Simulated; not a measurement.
### Question
K$_{2}$PtCl$_{4}$ in space group P4/mmm (No. 123; K on 2e, Pt on 1a, Cl on 4j) is relaxed with plane-wave PAW PBEsol. What lattice parameters of the conventional cell result?

### Answer
a = 6.957 Å, c = 4.130 Å.

### Question
Give the free coordinates with the occupied sites.

### Answer
In one choice of origin and axes:

| atom | site | symmetry | x | y | z |
|---|---|---|---|---|---|
| K | 2e | mmm. | 0.0000 | 0.5000 | 0.5000 |
| Pt | 1a | 4/mmm | 0.0000 | 0.0000 | 0.0000 |
| Cl | 4j | m.2m | 0.2333 | 0.2333 | 0.0000 |

### Question
Is it a metal or does it have a gap at this level?

### Answer
A gap of 1.85 eV.

The first step of the workflow began from a Materials Project structure, measured or hypothetical; the Crystallography Open Database files this formula in space group No. 123, but the cells were not matched. Whether it is the stable phase at ambient conditions was not checked. The PBEsol relaxation kept the symmetry of its start; whether a distortion lowers the energy is not shown. No spin polarisation was allowed. Spin–orbit coupling is left out wherever it is not named.

Potentials: the later of the program's two PAW sets.
